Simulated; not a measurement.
C (diamond, space group No. 227) at seven volumes, DFT-PBE with PAW potentials, scaled uniformly. One row is withheld.

```json
[
 {"V (Å³/atom)": "5.182", "P (GPa)": "48.55", "gap on the k-mesh (eV)": "4.35"},
 {"V (Å³/atom)": "5.353", "P (GPa)": "30.02", "gap on the k-mesh (eV)": "4.28"},
 {"V (Å³/atom)": "5.524", "P (GPa)": "13.95", "gap on the k-mesh (eV)": "4.21"},
 {"V (Å³/atom)": "5.695", "P (GPa)": "0.01", "gap on the k-mesh (eV)": "4.14"},
 {"V (Å³/atom)": "5.866", "P (GPa)": "-12.10", "gap on the k-mesh (eV)": "4.08"},
 {"V (Å³/atom)": "6.037", "P (GPa)": "-22.62", "gap on the k-mesh (eV)": "4.02"},
 {"V (Å³/atom)": "6.207", "P (GPa)": "?", "gap on the k-mesh (eV)": "?"}
]
```

Fit the shown pressures and predict the withheld one.

P = (3/2)B₀(x^(7/2) − x^(5/2))[1 + (3/4)(B′ − 4)(x − 1)] with x = (V₀/V)^(2/3). Least squares on the six rows gives V₀ = 5.695 Å³/atom, B₀ = 432 GPa, B′ = 3.69. At V = 6.207, x = 0.9442 and P = -31.72 GPa. The run itself gave -31.74 GPa.

Do the same for the gap.

A parabola in y = ln(V/V₀) gives E_g = 4.14 + (-2.1)y + (1)y² eV; at y = 0.0861 that is 3.96 eV. The run gave 3.96 eV.

Space group Fd-3m (diamond). The relaxation with PBE started from a hypothetical carbon cell of the tetragonal β-Sn type, which turned into diamond. The volume moved by -26 % from the start of the relaxation.

Potentials: the later of the program's two PAW sets.
